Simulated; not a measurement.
# How far is PAW off for ThSb?

```xyz
2
Lattice="0.0000 3.1655 3.2370 3.1655 0.0000 3.2370 3.1655 3.1655 0.0000" Properties=species:S:1:pos:R:3 pbc="T T T"
Th    3.1655    3.1655    3.2370
Sb    0.0000    0.0000    0.0000
```

Atoms are numbered in the order listed.

Structure from Materials Project entry mp-1751 (possibly hypothetical), not relaxed further. The listed cell was then made from it by scaling, straining or moving an atom.

Spin–orbit coupling is left out, though it moves levels of the heavy atoms by tenths of an eV or more.

All numbers are computed: DFT, LDA, PAW with the program's default frozen-core files, scalar-relativistic; DFT, LDA, all-electron PAW with datasets made for the crystal, scalar-relativistic; DFT, LDA, all-electron LAPW, scalar-relativistic.

For PAW: a Γ-centred 10×10×10 k mesh, Fermi–Dirac smearing of 0.03 eV, cutoff 420 eV, no spin polarisation; the PAW files were made with PBE, and the program remakes their frozen cores for this functional. The crystal-made all-electron datasets (AE datasets) take a cutoff of 280 eV at this cell. LAPW targets a basis error of 1 meV/atom. The runs share mesh, smearing and spin set-up. Plane-wave (PAW) pressures include the program's estimate of the Pulay term.

Stress and pressure are positive in compression.

The change that made this cell: z strained by +1.5 % at fixed volume.

No spin–orbit coupling: at heavy atoms the gradients can be off by tens of per cent for that reason.

In a metal, gradients converge slowly with the k mesh: the values move by tens of per cent from one mesh to another, at times in sign, so only the comparison on one mesh counts.

| quantity | PAW | AE datasets | LAPW |
| --- | --- | --- | --- |
| pressure (GPa) | -4.49 | -4.45 | -4.44 |
| stress xx (GPa) | -3.33 | -3.28 | -3.28 |
| stress zz (GPa) | -6.83 | -6.78 | -6.78 |
| field gradient Vzz at Th1 (10²¹ V/m²) | 8.04 | 8.11 | – |
| field gradient Vzz at Sb2 (10²¹ V/m²) | 3.77 | 3.76 | – |

PAW's pressure differs from the LAPW value by -0.05 GPa. Datasets made for the crystal and LAPW share parts of one code, so their agreement isn't an independent check.

Timing: 3 timed runs behind this (inputs of 2 atoms) needed 9.1 to 30 s of wall time each, on one thread (processor not recorded). The program was a development build.
